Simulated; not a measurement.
According to DFT-r²SCAN with PAW potentials, BiTeBr in the trigonal phase (P3m1; Bi on 1a, Te on 1b, Br on 1c) relaxes to a = 4.317 Å, c = 6.865 Å. Bi has 6 nearest neighbours from 3.03 Å (octahedral); Te has 3 nearest neighbours from 3.03 Å (trigonal pyramidal); Br has 3 nearest neighbours from 3.11 Å (trigonal pyramidal). Against the elements it lies at -0.56 eV/atom, with no fitted shifts.

The Kohn–Sham gap is 1.54 eV (indirect). The valence maximum lies on the H–A line, 88 % of the way from H and the conduction minimum at A.

The workflow started from a Materials Project entry (that database holds measured and hypothetical structures alike); the Crystallography Open Database copy checked does not list it. With Te and Br taken as one species the cell has the higher symmetry P-3m1, so it may be an ordered model of a mixed-site phase. Whether it is the stable phase at ambient conditions was not checked. The cell was relaxed with r²SCAN under the symmetry of its start; whether a distortion lowers the energy is not shown. A crystal of weakly bound layers computed without a dispersion correction: the cell and the soft elastic constants depend strongly on that. The references are the lowest solids computed at this level, not always the standard phases. Spin–orbit coupling is left out wherever it is not named.

Potentials: the later of the program's two PAW sets.
